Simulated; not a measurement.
ZrRu:
```yaml
crystal:
  lattice:
    - [0.00000, 2.64356, 2.64356]
    - [2.64356, 0.00000, 2.64356]
    - [2.64356, 2.64356, 0.00000]
  atoms:
    - { symbol: Ru, position: [0.00000, 0.00000, 0.00000] }
    - { symbol: Zr, position: [0.50000, 0.50000, 0.50000] }
```

Relaxed with PBEsol. Special points in fractions of this cell's reciprocal vectors: Γ (0.000, 0.000, 0.000); X (0.500, 0.000, 0.500); U (0.625, 0.250, 0.625); K (0.375, 0.375, 0.750); L (0.500, 0.500, 0.500); W (0.500, 0.250, 0.750).

Q: List the band energies nearest the Fermi level at these points for the unnamed program at the PBEsol with spin–orbit coupling level (PAW).

A: In eV from the Fermi level; about four levels below and three above (degenerate sets whole), none deeper than 8.9 eV; points with the same levels are listed once.

```csv
k,below,above
Γ,-3.09 -3.09 -3.09 -3.09 -2.99 -2.99,4.52 4.52 4.52 4.52
X,-0.22 -0.22 -0.09 -0.09,0.68 0.68 3.74 3.74
U,-1.64 -1.64 -0.52 -0.52,1.63 1.63 2.73 2.73
L,-0.50 -0.50 -0.33 -0.33,0.52 0.52 0.56 0.56
W,-0.35 -0.35 -0.14 -0.14,1.26 1.26 2.54 2.54
```

Space group Fm-3m (rock salt). The start of the workflow was typed in or built on a structure type; neither database checked (COD, Materials Project) lists it. COD files the formula under space group No. 221, so this cell is another polymorph or a model. Its standing as an ambient phase is unchecked. The PBEsol relaxation kept the symmetry of its start. At this level the phase is mechanically unstable. The run is not spin-polarised.

Potentials: the earlier of the program's two PAW sets. The files were generated under PBE; for other functionals the program regenerates the frozen cores, and for LDA and PBEsol the local potential too.
